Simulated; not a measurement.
Input file for the unnamed code:

Unnamed-code input:
```yaml
crystal:
  lattice:
    - [-1.9909568673, 1.9909568673, 6.1733326904]
    - [1.9909568673, -1.9909568673, 6.1733326904]
    - [1.9909568673, 1.9909568673, -6.1733326904]
  atoms:
    - { symbol: Ba, position: [0.0, 0.0, 0.0] }
    - { symbol: Co, position: [0.75, 0.25, 0.5] }
    - { symbol: Co, position: [0.25, 0.75, 0.5] }
    - { symbol: Ge, position: [0.6563678334, 0.6563678334, 0.0] }
    - { symbol: Ge, position: [0.3436321666, 0.3436321666, 0.0] }
kpoints:
  mp_grid: { grid: [14, 14, 14] }
  band_path:
    path:
      - [[0.0, 0.0, 0.0], [0.0, 0.0, 0.5], [0.25, 0.25, 0.25], [0.0, 0.5, 0.0], [0.0, 0.0, 0.0], [0.5, 0.5, -0.5], [0.2760030533, 0.7239969467, -0.2760030533]]  # Γ-X-P-N-Γ-M-S
      - [[-0.2760030533, 0.2760030533, 0.2760030533], [0.0, 0.0, 0.0]]  # S_0-Γ
      - [[0.0, 0.0, 0.5], [-0.0520061067, 0.0520061067, 0.5]]  # X-R
      - [[0.5, 0.5, -0.0520061067], [0.5, 0.5, -0.5]]  # G-M
    npoints: 12
hamiltonian:
  xc: r2scan
  pseudopotentials: { kind: paw }
scf:
  n_extra_bands: 10
  convergence: { dr2_threshold: 0.0000000001 }
  occupations: { method: gaussian, width: 0.05 }
checkpoint: { write: metal.run }
output:
  forces: true
  stress: true
  eigenvalues: true
  cutoff_correction: 700 eV
  dos:
    e_range: [-15.0, 12.0]
    de: 0.05
    nscf_kmesh: { grid: [22, 22, 22] }
    projected: { site_lists: { cell: [Ba, Co, Ge] } }
```

Output (shortened):

```
basis.fft_grid_basis auto: the FFT boxes are laid along the combinations [[1, 0, 1], [0, 1, 1], [0, 0, 1]] of the cell's own vectors, 3.982, 3.982 and 6.785 Å …
Pseudopotentials: kind: paw
Pseudopotential: Ba, paw, valence charge 10
Pseudopotential: Co, paw, valence charge 17
Pseudopotential: Ge, paw, valence charge 14
Functional definition: r2SCAN
Crystal: 5 atoms, lattice volume = 97.882 Å³
Basis set: ecut = 500 eV, 2495 PW (Γ), FFT grids on a1+a3, a2+a3, a3, exchange–correlation on 120×120×200 points (64 copies of the dense FFT grid, shifted against one another)
Bands: 46, of which v1, the nominal top of the filled ones, is band 36 counted from 1 (35 counted from 0)
Symmetry: 16 space group operations
Space group: I4/mmm (ITA 139), of the structure as read, at distance tolerance 4.6e-5 Å
k-points: 244 of 2744
PAW frozen core: Ba, regenerated for the run's functional
PAW frozen core: Co, regenerated for the run's functional
PAW frozen core: Ge, regenerated for the run's functional
Initial wavefunctions: pseudopotential atomic-orbital guess
Eigensolver: davidson
Functional: x = r2scan, c = r2scan; τ floored in thin density (d = 2e-4 eV/Å³)
SCF iter   1: F=—  HF=-24834.833295 eV  |F-HF|=—  |Δ(HF+E_count)|=         —  Δρ=2.02e-2  dr2=3.96e-1  dr2_τ=8.27e-2  ethr=1.77e-3  ⟨swp⟩=7.8  Hψ=49764  notcnv=0  defer=197
all-band conjugate gradients solve this SCF's bands
preconditioner: auto → Kerker (q_TF=auto, 2.592 Å⁻¹)
SCF iter   2: F=—  HF=-24835.003027 eV  |F-HF|=—  |Δ(HF+E_count)|=   1.70e-1  Δρ=2.05e-2  dr2=2.63e-1  dr2_τ=1.94e-3  ethr=5.50e-4  ⟨swp⟩=2.6  Hψ=17915  notcnv=0  defer=1100
SCF iter   3: F=—  HF=-24834.980267 eV  |F-HF|=—  |Δ(HF+E_count)|=   2.28e-2  Δρ=9.60e-3  dr2=1.14e-1  dr2_τ=4.60e-4  ethr=3.66e-4  ⟨swp⟩=2.0  Hψ=14100  notcnv=0  defer=1100
SCF iter   4: F=—  HF=-24834.971335 eV  |F-HF|=—  |Δ(HF+E_count)|=   8.93e-3  Δρ=2.52e-3  dr2=2.01e-2  dr2_τ=3.55e-4  ethr=1.58e-4  ⟨swp⟩=2.0  Hψ=12527  notcnv=0  defer=1106
SCF iter   5: F=—  HF=-24834.968871 eV  |F-HF|=—  |Δ(HF+E_count)|=   2.46e-3  Δρ=1.86e-3  dr2=4.54e-3  dr2_τ=5.38e-5  ethr=2.79e-5  ⟨swp⟩=2.2  Hψ=15636  notcnv=0  defer=1106
SCF iter   6: F=—  HF=-24834.967987 eV  |F-HF|=—  |Δ(HF+E_count)|=   8.83e-4  Δρ=9.95e-4  dr2=1.08e-3  dr2_τ=2.71e-6  ethr=6.30e-6  ⟨swp⟩=2.0  Hψ=17555  notcnv=0  defer=1103
SCF iter   7: F=—  HF=-24834.967998 eV  |F-HF|=—  |Δ(HF+E_count)|=   1.10e-5  Δρ=1.05e-3  dr2=9.52e-4  dr2_τ=1.28e-5  ethr=1.51e-6  ⟨swp⟩=1.1  Hψ=10867  notcnv=0  defer=1103
SCF iter   8: F=—  HF=-24834.967948 eV  |F-HF|=—  |Δ(HF+E_count)|=   5.04e-5  Δρ=1.52e-4  dr2=1.56e-5  dr2_τ=1.81e-7  ethr=1.32e-6  ⟨swp⟩=1.9  Hψ=11239  notcnv=0  defer=1103
SCF iter  14: F=-24834.967945 eV  HF=-24834.967945 eV  |F-HF|=5.46e-11  |Δ(HF+E_count)|=  7.28e-11  Δρ=2.91e-7  dr2=6.42e-11  dr2_τ=2.06e-12  ethr=1.00e-12  ⟨swp⟩=11.3  Hψ=63516  notcnv=0
SCF 1 converged in 14 iterations: F = -24834.967945 eV  dr2 = 6.42e-11
NSCF: frozen V_eff on 112 k-points
NSCF: frozen V_eff on 834 k-points
SCF converged after 14 iterations
Free energy (F): -24834.967945 eV
Harris-Foulkes:  -24834.967945 eV  (|F-HF|=5.46e-11)
Internal energy: -24834.966176 eV  (E = F + TS)
E sigma→0 (E₀):  -24834.967060 eV
Entropy (-TS):   -0.001769 eV (-0.354 meV/atom)
Estimated correction to a cutoff of 700 eV: -0.006473 eV
Fermi energy:    12.059168 eV
--- Per-component energies (eV) ---
  E_band       = -964.126838
  E_kinetic    = 1307.656878
  E_local      = -15030.192098  (includes V_loc(G=0)·N_el)
  E_nonlocal   = 1815.594659
  E_hartree    = 6677.873596
  E_xc         = -612.505773
  E_vxc        = -746.215693  (∫ρ·V_xc dr)
  E_paw        = -12372.420692  (= ΣΔE_a)
  E_vpaw       = -1711.301649  (= ΣTr[D̂ρ^β])
  E_aug_tail   = 0.000102  (compensation charges beyond the density's cutoff)
  E_vtau       = 44.584669  (kinetic-family band-sum trace: ∫τ·v_τ [+ j·A + Jᵃ·Aᵃ] dr)
  E_ewald      = -6618.281319
  E_core_change = -2.691528  (= ΣΔE_core)
  E_smearing   = -0.001769  (= −TS)
  E_closure    = 0.000000  (closes the sum)
  Σ components = -24834.967945   (vs F -24834.967945, Δ=0.00e0)
  [band-id]    e_kinetic+e_local+e_nonlocal+2·e_hartree+e_vxc+e_vpaw+e_augmentation_tail+e_vtau = -964.125941   (vs E_band -964.126838, Δ=8.97e-4)
--- Forces (eV/Å), atoms counted from 1 ---
  atom   1  Ba     0.00000000     0.00000000     0.00000000
  atom   2  Co     0.00000000     0.00000000     0.00000000
  atom   3  Co     0.00000000     0.00000000     0.00000000
  atom   4  Ge     0.00000000     0.00000000     0.00003625
  atom   5  Ge     0.00000000     0.00000000    -0.00003625
  max |Σ_I F_I| component: 5.55e-17 eV/Å
--- Stress (GPa, compression-positive) ---
        0.007957       0.000000       0.000000
        0.000000       0.007957       0.000000
        0.000000       0.000000      -0.012687
  P = ⅓ Tr σ = 0.0011 GPa (0.011 kbar)
  The stress holds the Pulay correction. Without it, at fixed plane waves, as pw.x and ABINIT print it: P = -0.0653 GPa
  The stress includes an estimate of the error left by incomplete SCF convergence (largest component -0.0002 GPa).
--- Band table (eV; the first three rows and the last of 244) ---
  k-point 0: bands = ["-86.0723", "-86.0649", "-48.0516", "-48.0516", "-48.0060", "-48.0060", "-47.7426", "-47.7331", "-16.7646", "-12.5578", "-12.5578", "-12.5494", "-12.5494", "-12.5434", "-12.5399", "-12.5389", "-12.5371", "-12.5120", "-12.4996", "-1.7388", "-1.3868", "-1.3868", "0.9826", "3.8186", "7.6793", "8.9556", "9.2060", "9.2060", "9.5417", "9.9920", "9.9920", "11.0270", "11.1891", "11.2255", "11.7484", "11.7484", "12.0253", "12.8195", "15.7898", "15.7898", "16.4960", "16.7488", "16.8796", "17.4230", "17.7548", "17.8045"]
  k-point 1: bands = ["-86.0721", "-86.0651", "-48.0518", "-48.0491", "-48.0085", "-48.0058", "-47.7423", "-47.7333", "-16.7583", "-12.5583", "-12.5576", "-12.5503", "-12.5496", "-12.5428", "-12.5395", "-12.5389", "-12.5368", "-12.5117", "-12.5000", "-1.7184", "-1.4517", "-1.4204", "1.1031", "3.7821", "7.7993", "8.9811", "9.0865", "9.2361", "9.6035", "9.7595", "10.0314", "11.0102", "11.1469", "11.2604", "11.5118", "11.6807", "12.2149", "12.8799", "15.1286", "15.8169", "16.3653", "16.8712", "16.8921", "17.4385", "17.7346", "17.8100"]
  k-point 2: bands = ["-86.0716", "-86.0656", "-48.0526", "-48.0422", "-48.0156", "-48.0052", "-47.7416", "-47.7339", "-16.7410", "-12.5596", "-12.5569", "-12.5528", "-12.5503", "-12.5409", "-12.5387", "-12.5386", "-12.5359", "-12.5111", "-12.5012", "-1.6626", "-1.6043", "-1.5130", "1.4264", "3.6945", "8.0656", "8.8568", "9.0708", "9.1695", "9.3246", "9.7206", "10.0892", "10.9713", "11.0380", "11.2670", "11.3244", "11.5019", "12.3575", "13.0056", "14.2096", "15.8744", "15.9091", "16.7850", "17.5629", "17.6487", "17.7085", "17.9229"]
  k-point 243: bands = ["-86.0723", "-86.0649", "-48.0516", "-48.0516", "-48.0060", "-48.0060", "-47.7426", "-47.7331", "-16.7640", "-12.5595", "-12.5595", "-12.5478", "-12.5478", "-12.5444", "-12.5436", "-12.5369", "-12.5343", "-12.5119", "-12.4998", "-1.9095", "-1.3871", "-1.3871", "1.6875", "3.0921", "7.9759", "9.0723", "9.0723", "9.0725", "9.5432", "10.1027", "10.1027", "10.7909", "11.1904", "12.0243", "12.0243", "12.0253", "12.1781", "12.9628", "13.3146", "15.1817", "15.1817", "16.1978", "16.9891", "17.7228", "18.3917", "18.8580"]
  band table: 46 of 46 bands, residual norms ≤ 1.0e-3 eV
```

Cost: around 7 core-minutes (rough) on shared cores.

The workflow started from a Materials Project entry (that database holds measured and hypothetical structures alike); the Crystallography Open Database copy checked does not list it. Its standing as an ambient phase is unchecked. The r²SCAN relaxation kept the symmetry of its start; its stability against distortions is not shown here. No spin polarisation was allowed. Scalar-relativistic: spin–orbit coupling is off unless named, which matters more the heavier the elements.

Potentials: the later of the program's two PAW sets.

The unnamed code is a plane-wave DFT program.
